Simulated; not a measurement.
According to PBE in a plane-wave PAW code, AlBW in the orthorhombic phase (Cmcm; W on 4c, Al on 4c, B on 4c) relaxes to a = 3.221 Å, b = 13.996 Å, c = 3.121 Å. Against the elements it lies at -0.30 eV/atom, with no fitted shifts.

Electronic character: metallic (no gap).

The bulk modulus is 225 GPa.

The measured cell (COD 4343329, doi:10.1021/acs.inorgchem.5b00049; 293 K, pressure taken as ambient) has 11.51 Å³ per atom; the computed volume differs by 1.9 %, which includes thermal expansion and zero-point motion.

The workflow started from an entry of the Crystallography Open Database (COD, 293 K). Its standing as an ambient phase is unchecked. The PBE relaxation kept the symmetry of its start; whether a distortion lowers the energy is not shown. The run is not spin-polarised. The references are the lowest solids computed at this level, not always the standard phases. Spin–orbit coupling is left out wherever it is not named.

Potentials: the later of the program's two PAW sets.
